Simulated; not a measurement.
Level of theory: DFT PBE, scalar-relativistic, plane waves, PAW. Settings: cutoff 420 eV, Γ-centred meshes spaced at most about 0.3 Å⁻¹, and about 0.25 Å⁻¹ or finer for metals (2π included), Gaussian smearing. No spin polarisation in the final relaxations.

Temperature and zero-point effects are left out. All come from trial cells, and lower structures may exist.

Question: Order these relaxed structures of ZnSeO₃ by energy, lowest first, with the energy over the lowest of them.
A.

```
CELL_PARAMETERS angstrom
3.90179 0.00000 0.00000
0.00000 3.90179 0.00000
0.00000 0.00000 3.90179
ATOMIC_POSITIONS crystal
Zn 0.00000 0.00000 0.00000
Se 0.50000 0.50000 0.50000
O 0.50000 0.50000 0.00000
O 0.50000 0.00000 0.50000
O 0.00000 0.50000 0.50000
```

B.

```
CELL_PARAMETERS angstrom
3.70457 0.00000 0.00000
0.61101 4.73978 0.00000
0.63561 1.17540 4.61517
ATOMIC_POSITIONS crystal
Zn 0.54016 0.48151 0.46604
Se 0.85114 0.82885 0.81376
O 0.00266 0.59197 0.58259
O 0.55483 0.05373 0.58620
O 0.55119 0.60395 0.04142
```

C.

```
CELL_PARAMETERS angstrom
3.17490 0.00000 0.00000
0.00000 2.93909 3.90876
0.00000 -2.93909 3.90876
ATOMIC_POSITIONS crystal
Zn 0.50000 0.52836 0.52836
Se 0.00000 0.15574 0.15574
O 0.50000 0.38994 0.94124
O 0.50000 0.94124 0.38994
O 0.00000 0.37773 0.37773
```

D.

```
CELL_PARAMETERS angstrom
3.45140 0.00000 0.00000
0.00000 3.45140 0.00000
0.00000 0.00000 5.16838
ATOMIC_POSITIONS crystal
Zn 0.00000 0.00000 0.04251
Se 0.50000 0.50000 0.61727
O 0.50000 0.00000 0.81589
O 0.00000 0.50000 0.81589
O 0.00000 0.00000 0.39844
```

Answer: B (0 meV/atom), C (200 meV/atom), D (570 meV/atom), A (837 meV/atom). Forms: B P1; C Amm2; D P4mm; A cubic perovskite type, Pm-3m.

Weakly bound directions are ill-defined at this level, which has no dispersion term (P4mm), and this can change margins and order among such cells. Cells relaxed within their symmetry can be saddle points. The part of the Crystallography Open Database at hand lists ZnSeO3 in space group No. 61, which no cell shown has. Some candidate types were left out of the draw beforehand, so a known form may be missing.

Time and hardware: 4 of the runs behind this (PBE cell relaxation; inputs of 5 atoms) took 81 s to 7 min of wall time each, on one thread of Intel Xeon at 2.5 GHz (Skylake/Cascade Lake). Launch command: `dft run input.yaml --threads 1 --pin off --max-ram 2560MiB --backend cpu --events-out ev --progress --plain --runs-dir out`. The hosts were shared, so the times are rough. The program was a development build.
